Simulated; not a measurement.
BiSb4O and its competing phases

Computed with an electronic-structure code, DFT PBE, scalar-relativistic, plane waves, PAW. All cells share a 420 eV cutoff and Γ-centred k meshes spaced at most about 0.3 Å⁻¹ (about 0.25 or finer for metals, 2π included). No spin polarisation.

Energies over the elements count from the elements' standard structures at the same level (O₂ as a molecule), with no fitted energy shifts.

These are static total energies at zero pressure. Weakly bound directions are ill-defined at this level, which has no dispersion term (Sb2O3 Pccn). These runs have no spin–orbit coupling, which can matter for Bi and Sb.

The competitors are the elements and 14 reference phases of this chemical system (from databases or known types, among them Bi13O20, Bi2O3, Bi3O2, Bi3Sb, Bi3SbO7, Bi4O7, BiO2, BiSb), relaxed at the same level; some compounds that the Crystallography Open Database lists (SbO3) aren't among them, so the margin is a lower bound.

The candidate was reached from: random cell.

```yaml
crystal:
  lattice:
    - [5.32017, 0.00000, 0.00000]
    - [-2.66009, 4.60740, 0.00000]
    - [0.00000, 0.00000, 6.05612]
  atoms:
    - { symbol: Sb, position: [0.33333, 0.66667, 0.75812] }
    - { symbol: Sb, position: [0.66667, 0.33333, 0.75812] }
    - { symbol: Sb, position: [0.66667, 0.33333, 0.24188] }
    - { symbol: Sb, position: [0.33333, 0.66667, 0.24188] }
    - { symbol: Bi, position: [0.00000, 0.00000, 0.50000] }
    - { symbol: O, position: [0.00000, 0.00000, 0.00000] }
```

Problem. Where does it stand against these competitors?

Solution. Not stable. Its formation energy is 0.264 eV/atom. The lowest competing mixture at this composition is this:

```csv
phase,space group,source,share of atoms,ΔE_f (eV/atom)
Sb,-,element,0.3889,-0.0015
BiSb,R3m (No. 160),Materials Project,0.3333,-0.008
Sb2O3,Pccn (No. 56),Materials Project,0.2778,-1.283
```

The lowest database cell of Sb (-0.0015) lies slightly below the reference, hence the non-zero entry.

The mixture lies at -0.360 eV/atom, and the candidate lies at least 0.62 eV/atom above it. The candidate matches no cell in the subsets of the Crystallography Open Database and the Materials Project at hand. A phase this far over the hull is unlikely to be made. It holds Sb–Sb nets (shortest 2.93 Å).
